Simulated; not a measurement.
The computed numbers are results of PBEsol, scalar-relativistic (no spin polarisation) in a plane-wave PAW code at 420 eV, Γ-centred 10×10×4 mesh, 0.05 eV Gaussian smearing. The datasets are the program's generated set soft_2.

A crystal of composition XS, relaxed at this level of theory, gives this pattern between 10° and 80°.

Cu Kα1 powder pattern (kinematic, no thermal factors).
2θ (°) (relative intensity): 24.88 (24), 26.77 (10), 29.59 (100), 36.87 (32), 46.84 (30), 47.28 (25), 51.04 (7), 54.15 (19), 55.16 (2), 56.77 (17), 58.56 (3), 61.42 (7), 68.75 (10), 71.78 (9), 72.11 (15), 75.54 (1), 76.91 (15), 78.46 (1)

Task: Which lattice and cell does the pattern come from?

Result: Hexagonal, space group P6_3/mmc (No. 194), a = 3.842 Å, b = 3.842 Å, c = 7.152 Å, α = 90.00°, β = 90.00°, γ = 120.00°. The line positions fix the lattice at most, not the space group, and lines under 1 % of the strongest aren't listed; this is the group of the computed cell.

A compound XS has these computed properties.

```
Band gap                                              : zero (metallic)
Density of states at the Fermi level                  : 0.63 states/(eV·atom)
f electrons (orthogonalised atomic orbitals)          : X 0.73
Formation energy from the elements (0 K, uncorrected) : -1.84 eV/atom
Bulk modulus (Birch–Murnaghan)                        : 115 GPa
```

Sites: X on 2c, S on 2a.

Task: Which element is X?
A. Ra
B. Th
C. Pa
D. Ac

Result: B. X is Th, so the compound is ThS.

This is a trial structure; measured cells of the compound in the Crystallography Open Database are in space group Fm-3m (rock salt).

No spin–orbit coupling, a notable omission for heavy elements.

Wall times with 4 atoms in the input, where recorded: PBEsol fixed-volume relaxation (4 runs), 5.8 to 6.6 s each; PBEsol single point, 8 s. They ran on 4 threads of Arm Neoverse V2. Launch command: `dft run input.yaml --threads 4 --pin off --max-ram 4096MiB --backend cpu --events-out ev --progress --plain --runs-dir out`. Each time covers all that its run computed. The hosts were shared, and the program was a development build.
